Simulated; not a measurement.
In plane-wave PAW PBE, MoN in the hexagonal phase (P6_3mc; Mo on 6c, Mo on 2a, N on 6c, N on 2b) relaxes to a = 5.750 Å, c = 5.655 Å. Mo on 6c has 6 nearest neighbours from 2.16 Å (octahedral); Mo on 2a has 6 nearest neighbours from 2.13 Å (octahedral); N on 6c has 6 nearest neighbours from 2.13 Å (trigonal prismatic); N on 2b has 6 nearest neighbours from 2.18 Å (trigonal prismatic). Against the elements it lies at -38 kJ/mol-atom, with no fitted shifts.

Electronic character: metallic (no gap).

The workflow started from a Materials Project entry (that database holds measured and hypothetical structures alike); the Crystallography Open Database files this formula in space group No. 186, but the cells were not matched. Its standing as an ambient phase is unchecked. The PBE relaxation kept the symmetry of its start; its stability against distortions is not shown here. The run is not spin-polarised. The references are the lowest solids computed at this level, not always the standard phases (solids in place of the gases). Spin–orbit coupling is left out wherever it is not named.

Potentials: the earlier of the program's two PAW sets.
